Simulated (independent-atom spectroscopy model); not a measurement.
Simulated: angle-resolved photoelectron peak ratio of a uniform film on a substrate, with effective attenuation lengths from TPP-2M inelastic mean free paths (nominal band gaps) corrected for elastic scattering by the single-scattering albedo, Dirac-Hartree-Slater cross sections, magic-angle geometry in the dipole approximation. Angles are from the surface normal. Film ZnSe (5.1 g/cm³) on GaN (6.15 g/cm³), photon energy 9251.7 eV, peaks Se 2s (film) and Ga 2s (substrate).

Attenuation lengths: 9.56 nm for the film peak in the film, 9.95 nm for the substrate peak in the film and 9.61 nm in the substrate.

**Question.** The model is R = R∞·[1 − exp(−d/(L_f cos θ))]/exp(−d/(L_s cos θ)), with L_f and L_s the lengths of the film and substrate peaks in the film, and R∞ = 0.6308 the ratio of the two bulk signals. How thick is the film?

| emission angle (°) | film/substrate ratio |
| --- | --- |
| 0 | 0.0457 |
| 10 | 0.0464 |
| 20 | 0.0487 |
| 30 | 0.0530 |
| 40 | 0.0602 |
| 45 | 0.0655 |
| 50 | 0.0724 |
| 55 | 0.0816 |

**Answer.** d = 0.67 nm. At normal emission 1 − exp(−d/L_f) = 0.0677 and exp(−d/L_s) = 0.935, which gives R ≈ 0.0457.
